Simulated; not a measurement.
Unnamed-code input:

Unnamed-code input:
```yaml
crystal:
  lattice:
    - [2.8553609379, 2.8551121662, 0.0]
    - [-2.8553609379, 2.8551121662, 0.0]
    - [-2.8550647143, 0.0, 6.1072619388]
  atoms:
    - { symbol: Sr, position: [0.0, 0.0, 0.0] }
    - { symbol: As, position: [0.6365591898, 0.3634408102, 0.2733901274] }
    - { symbol: As, position: [0.3634408102, 0.6365591898, 0.7266098726] }
    - { symbol: Rh, position: [0.2499490361, 0.2499490361, 0.5] }
    - { symbol: Rh, position: [0.7500509639, 0.7500509639, 0.5] }
kpoints:
  mp_grid: { grid: [11, 11, 7] }
hamiltonian:
  xc: r2scan
  pseudopotentials: { kind: paw }
scf:
  occupations: { method: gaussian, width: 0.05 }
relax:
  f_tol: 0.01
  max_steps: 60
  cell: { stress_tol: 0.015 }
output: { eigenvalues: true }
```

Output (shortened):

```
Relaxation: its limit of steps is 60 (relax.max_steps)
Pseudopotentials: kind: paw
Pseudopotential: Sr, paw, valence charge 10
Pseudopotential: As, paw, valence charge 15
Pseudopotential: Rh, paw, valence charge 17
Functional definition: r2SCAN
Crystal: 5 atoms, lattice volume = 99.577 Å³
Basis set: ecut = 500 eV, 2575 PW (Γ), exchange–correlation on 120×120×200 points (64 copies of the dense FFT grid, shifted against one another)
Bands: 45, of which v1, the nominal top of the filled ones, is band 37 counted from 1 (36 counted from 0)
Symmetry: 4 space group operations
Space group: C2/m (ITA 12), of the structure as read, at distance tolerance 4.6e-5 Å
k-points: 234 of 847
PAW frozen core: Sr, regenerated for the run's functional
PAW frozen core: As, regenerated for the run's functional
PAW frozen core: Rh, regenerated for the run's functional
Initial wavefunctions: pseudopotential atomic-orbital guess
Eigensolver: davidson
Functional: x = r2scan, c = r2scan; τ floored in thin density (d = 2e-4 eV/Å³)
all-band conjugate gradients solve this SCF's bands
SCF 1 converged in 9 iterations: F = -26119.278759 eV  dr2 = 8.03e-9
relax step   1: F+E_penalty+E_count = -26119.27875866 eV  Δ(F+E_penalty+E_count) = +0.000e0 eV  max|allowed force component| = 4.704e-2 eV/Å  Δτ_max = 0.0000 Å  P = +0.016 GPa  Ω = 99.577 Å³  (9 SCF iters, dr2 threshold 1.00e-7 eV, accepted)
density extrapolation: transplant  |δρ|_rms = 3.968e-2 e/Å³  SAD shift = 2.309e-2 e/Å³
Crystal: 5 atoms, lattice volume = 99.805 Å³
Basis set: ecut = 500 eV, 2599 PW (Γ), exchange–correlation on 120×120×200 points (64 copies of the dense FFT grid, shifted against one another)
Initial density: handed on by an earlier stage of this run
Initial wavefunctions: those handed on with the density
SCF 2 converged in 6 iterations: F = -26119.279361 eV  dr2 = 1.33e-7
relax step   2: F+E_penalty+E_count = -26119.27936081 eV  Δ(F+E_penalty+E_count) = -6.022e-4 eV  max|allowed force component| = 5.376e-3 eV/Å  Δτ_max = 0.0056 Å  P = -0.076 GPa  Ω = 99.805 Å³  energy of the carried Pulay correction = -4.064e-5 eV  (6 SCF …
density extrapolation: transplant  |δρ|_rms = 3.933e-2 e/Å³  SAD shift = 8.850e-3 e/Å³
Crystal: 5 atoms, lattice volume = 99.649 Å³
Basis set: ecut = 500 eV, 2595 PW (Γ), exchange–correlation on 120×120×200 points (64 copies of the dense FFT grid, shifted against one another)
SCF 3 converged in 6 iterations: F = -26119.279505 eV  dr2 = 2.44e-8
relax step   3: F+E_penalty+E_count = -26119.27950486 eV  Δ(F+E_penalty+E_count) = -1.441e-4 eV  max|allowed force component| = 3.064e-3 eV/Å  Δτ_max = 0.0020 Å  P = +0.015 GPa  Ω = 99.649 Å³  energy of the carried Pulay correction = -1.287e-5 eV  (6 SCF …
density extrapolation: transplant  |δρ|_rms = 3.932e-2 e/Å³  SAD shift = 2.224e-3 e/Å³
Crystal: 5 atoms, lattice volume = 99.658 Å³
SCF 4 converged in 6 iterations: F = -26119.279508 eV  dr2 = 2.57e-10
relax step   4: F+E_penalty+E_count = -26119.27950796 eV  Δ(F+E_penalty+E_count) = -3.099e-6 eV  max|allowed force component| = 1.892e-3 eV/Å  Δτ_max = 0.0005 Å  P = +0.001 GPa  Ω = 99.658 Å³  energy of the carried Pulay correction = -1.438e-5 eV  (6 SCF …
Crystal: 5 atoms, lattice volume = 99.658 Å³
Initial wavefunctions: pseudopotential atomic-orbital guess (no wavefunctions were taken with the density)
SCF 5 converged in 9 iterations: F = -26119.279532 eV  dr2 = 8.29e-13
relax step   5: F+E_penalty+E_count = -26119.27953232 eV  Δ(F+E_penalty+E_count) = -2.435e-5 eV  max|allowed force component| = 1.897e-3 eV/Å  Δτ_max = 0.0000 Å  P = +0.001 GPa  Ω = 99.658 Å³  stress off target by 9.32e-3 GPa  SCF on the basis re-selected at …
SCF converged after 9 iterations
Free energy (F): -26119.279532 eV
Harris-Foulkes:  -26119.279532 eV  (|F-HF|=1.09e-11)
Internal energy: -26119.275754 eV  (E = F + TS)
E sigma→0 (E₀):  -26119.277643 eV
Entropy (-TS):   -0.003779 eV (-0.756 meV/atom)
Fermi energy:    14.160511 eV
--- Per-component energies (eV) ---
  E_band       = -928.243791
  E_kinetic    = 1604.719188
  E_local      = -9718.546810  (includes V_loc(G=0)·N_el)
  E_nonlocal   = -424.153366
  E_hartree    = 4342.183477
  E_xc         = -747.595197
  E_vxc        = -978.413765  (∫ρ·V_xc dr)
  E_paw        = -13623.661617  (= ΣΔE_a)
  E_vpaw       = -157.656870  (= ΣTr[D̂ρ^β])
  E_aug_tail   = 0.001197  (compensation charges beyond the density's cutoff)
  E_vtau       = 61.439599  (kinetic-family band-sum trace: ∫τ·v_τ [+ j·A + Jᵃ·Aᵃ] dr)
  E_ewald      = -7548.421853
  E_core_change = -3.800771  (= ΣΔE_core)
  E_smearing   = -0.003779  (= −TS)
  E_closure    =  0.000000  (closes the sum)
  Σ components = -26119.279532   (vs F -26119.279532, Δ=0.00e0)
--- Forces (eV/Å), atoms counted from 1 ---
  atom   1  Sr     0.00000000     0.00000000     0.00000000
  atom   2  As     0.00189721     0.00000000    -0.00012678
  atom   3  As    -0.00189721     0.00000000     0.00012678
  atom   4  Rh     0.00000000    -0.00099482     0.00000000
  atom   5  Rh     0.00000000     0.00099482     0.00000000
  max |Σ_I F_I| component: 2.17e-19 eV/Å
--- Stress (GPa, compression-positive) ---
       -0.000473       0.000000       0.008132
        0.000000       0.000892       0.000000
        0.008132       0.000000       0.002573
  P = ⅓ Tr σ = 0.0010 GPa (0.010 kbar)
  The stress holds the Pulay correction. Without it, at fixed plane waves, as pw.x and ABINIT print it: P = -0.0277 GPa
  The stress includes an estimate of the error left by incomplete SCF convergence (largest component 0.0000 GPa).
--- Band table (eV; the first three rows and the last of 234) ---
  k-point 0: bands = ["-67.0933", "-67.0548", "-34.3505", "-34.3500", "-34.1605", "-34.1440", "-34.1434", "-34.1115", "-23.1581", "-22.8147", "-22.8127", "-22.8122", "-22.8100", "-22.8091", "-22.8086", "-22.8050", "-22.8037", "-22.8013", "-22.7948", …
  k-point 1: bands = ["-67.0933", "-67.0548", "-34.3505", "-34.3500", "-34.1605", "-34.1440", "-34.1434", "-34.1115", "-23.1580", "-22.8147", "-22.8125", "-22.8121", "-22.8100", "-22.8092", "-22.8087", "-22.8049", "-22.8037", "-22.8012", "-22.7949", …
  k-point 2: bands = ["-67.0933", "-67.0548", "-34.3505", "-34.3500", "-34.1605", "-34.1440", "-34.1434", "-34.1115", "-23.1580", "-22.8148", "-22.8120", "-22.8116", "-22.8100", "-22.8097", "-22.8092", "-22.8049", "-22.8038", "-22.8010", "-22.7951", …
  k-point 233: bands = ["-67.0741", "-67.0734", "-34.3777", "-34.3739", "-34.1351", "-34.1342", "-34.1274", "-34.1236", "-23.1401", "-22.8152", "-22.8150", "-22.8125", "-22.8117", "-22.8110", "-22.8109", "-22.8044", "-22.8013", "-22.8005", "-22.7944", …
  band table: 45 of 45 bands, residual norms ≤ 1.0e-3 eV
--- Relaxed structure (4 steps of the walk, 4 accepted, 1 SCFs on fresh bases) ---
  F+E_penalty+E_count = -26119.27953232 eV   max|allowed force component| = 1.897e-3 eV/Å   (the final SCF, on the basis selected at the relaxed cell)
to start a new deck from the relaxed geometry:
  cell:  # Å, volume = 99.6578 Å³
    - [2.861961102817939, 2.8630626722911443, 0.0018997776698235045]
    - [-2.861961102817939, 2.8630626722911443, -0.0018997776698235045]
    - [-2.8576008063276506, 0.0, 6.079265076251125]
  atoms:
    - { symbol: Sr, position: [0.0, 0.0, 0.0] }
    - { symbol: As, position: [0.6373379954181535, 0.3626620045818468, 0.2739801802720257] }
    - { symbol: As, position: [0.3626620045818468, 0.6373379954181535, 0.7260198197279742] }
    - { symbol: Rh, position: [0.24998312930296, 0.24998312930296, 0.49999999999999994] }
    - { symbol: Rh, position: [0.7500168706970399, 0.7500168706970399, 0.49999999999999994] }
```

Cost: about 9 core-minutes (a rough figure) on shared cores.

Space group I4/mmm. The first step of the workflow began from a Materials Project structure, measured or hypothetical; the Crystallography Open Database copy checked does not list it. Whether it is the stable phase at ambient conditions was not checked. The r²SCAN relaxation kept the symmetry of its start; whether a distortion lowers the energy is not shown. No spin polarisation was allowed. Point labels and valley counts follow the cell and symmetry of the run, lower than the named group. Spin–orbit coupling is left out wherever it is not named.

Potentials: the later of the program's two PAW sets.

The unnamed code is a plane-wave DFT program.
